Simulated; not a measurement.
SrSi:
```xyz
4
Lattice="2.4089 -5.6867 0.0000 2.4089 5.6867 0.0000 0.0000 0.0000 4.0491" Properties=species:S:1:pos:R:3 pbc="T T T"
Sr     2.4089     1.5822     3.0368
Sr     2.4089    -1.5822     1.0123
Si     2.4089     4.9593     3.0368
Si     2.4089    -4.9593     1.0123
```

Relaxed with PBE.

**Question.** Decompose the optical modes at the zone centre into irreducible representations, and say which are infrared and Raman allowed.

**Answer.** Point group mmm: Γ_opt = 2Ag + 2B1g + B1u + B2u + 2B3g + B3u. Infrared: B1u, B2u, B3u. Raman: Ag, B1g, B3g.

**Question.** Assign frequencies (DFPT, DFT-PBE with PAW potentials).

**Answer.** B3g 107, B1g 110, Ag 126, B2u 160, B1u 169, B1g 183, B3u 197, Ag 324, B3g 335 cm⁻¹.

Subscripts of B labels follow the axes of the standard setting.

Space group Cmcm. The first step of the workflow began from a Materials Project structure, measured or hypothetical; the Crystallography Open Database files this formula in space group No. 63, but the cells were not matched. Its standing as an ambient phase is unchecked. Symmetry was held in the PBE relaxation; of distortions, only those at the zone centre were tested. As this level gives no gap, phonon frequencies hold no LO–TO term and depend on the k-mesh and smearing (Fermi–Dirac, 0.1 eV here).

Potentials: the later of the program's two PAW sets.
